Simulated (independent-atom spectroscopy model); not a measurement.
# Na₃CdPCO₇: X-ray fluorescence

Material: Na₃CdPCO₇, density 3.308 g/cm³ (from a DFT-relaxed cell). Calculated with the Sherman equation for a thick sample under monochromatic light: primary fluorescence only, ideal detector. Only a fixed set of main lines is modelled (Kα, Kβ; from Sc Lℓ, Lη, Lα, Lβ1-4,6,15, Lγ1-3; from Gd Mα and Mβ, which are rough), and Siegbahn partners within 80 eV are merged at their weighted mean. Lines under 1 keV or 0.3 % are left out.

Conditions: 8.048 keV photons, incidence 60°, take-off 40° from the surface.

```csv
energy (keV),assignment,relative intensity,depth (μm)
1.041,"Na Kα1,2",0.73,0.48
2.010,"P Kα1,2",8.5,1.7
2.136,"P Kβ1,3",0.44,2.0
2.767,Cd Lℓ,2.8,3.0
2.957,Cd Lη,1.1,3.5
3.133,"Cd Lα1,2",100.0,4.0
3.317,Cd Lβ1,50.1,4.6
3.389,"Cd Lβ3,4",15.3,4.8
3.430,Cd Lβ6,0.89,5.0
3.528,"Cd Lβ2,15",13.1,5.3
3.718,Cd Lγ1,3.9,3.4
3.951,"Cd Lγ2,3",1.9,3.2
```

The depth is the 1/e sampling depth of each line in this geometry.

No peak is listed for C, O: its lines are not excited, lie outside the range or fall under the cut.
